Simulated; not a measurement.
## ThF3 (BiF3-type structure)

Method: PBEsol, scalar-relativistic; no spin polarisation; PAW, 420 eV, Γ-centred 10×10×10 mesh, 0.05 eV Gaussian smearing; PAW files: the program's generated set soft_2.

Space group Fm-3m (No. 225). a = 5.798 Å, b = 5.798 Å, c = 5.798 Å, α = 90.00°, β = 90.00°, γ = 90.00°
```tsv
atom	site	symmetry	x	y	z
Th	4a	m-3m	0.0000	0.0000	0.0000
F	4b	m-3m	0.5000	0.0000	0.0000
F	8c	-43m	0.2500	0.7500	0.7500
```

The cell came from substitution into a structure type; whether the compound takes it is for experiment to say.

The cell above was scaled in volume, its shape and atoms being fixed by the lattice's symmetry. Energies are counted from the cell above.

The cell is relaxed to zero pressure at this level.

```csv
V (Å³/atom),ΔE (meV/atom),P from the stress (GPa)
11.695,9.62,6.62
11.939,2.31,3.12
12.183,0.00,0.00
12.426,2.24,-2.77
12.670,8.41,-5.24
```

Do the energies and the pressures agree? Compare −ΔE/ΔV between neighbouring points (1 meV/Å³ = 0.1602 GPa) with the mean of their pressures.

| interval (Å³/atom) | −ΔE/ΔV (GPa) | mean P (GPa) |
| --- | --- | --- |
| 11.70 to 11.94 | 4.8 | 4.9 |
| 11.94 to 12.18 | 1.5 | 1.6 |
| 12.18 to 12.43 | -1.5 | -1.4 |
| 12.43 to 12.67 | -4.1 | -4.0 |
They differ by 0.09 GPa at most.

What do the two routes give for V0, B0 and B0′?

A third-order Birch–Murnaghan fit of the energies: V0 = 12.18 Å³/atom, B0 = 147 GPa, B0′ = 4.9. A polynomial of P in ln V, with B = −dP/d ln V at P = 0: V0 = 12.18 Å³/atom, B0 = 147 GPa, B0′ = 4.8.

B0·V0 = 147.4 GPa × 12.18 Å³ = 11.21 eV/atom sets the scale: near the minimum ΔE ≈ ½ B0 V0 x², with x = V/V0 − 1, and a pressure of 1.5 GPa squeezes the volume by about 1 %. At the ends of the curve: x = −4.0 % predicts 8.9 meV/atom and the run gives 9.6; x = +4.0 % predicts 9.1 meV/atom and the run gives 8.4. Compression costs more and expansion less than the parabola says, since the crystal stiffens as it shrinks; B0′ measures that.

No spin–orbit coupling, a notable omission for heavy elements. The cell is a metal with an odd number of electrons, and spin polarisation wasn't tried.

Timing: 5 of the runs behind this (PBEsol single point; inputs of 4 atoms) needed 3.3 to 8.8 s of wall time each (median 4 s), on 4 threads (processor not recorded). The program was a development build.
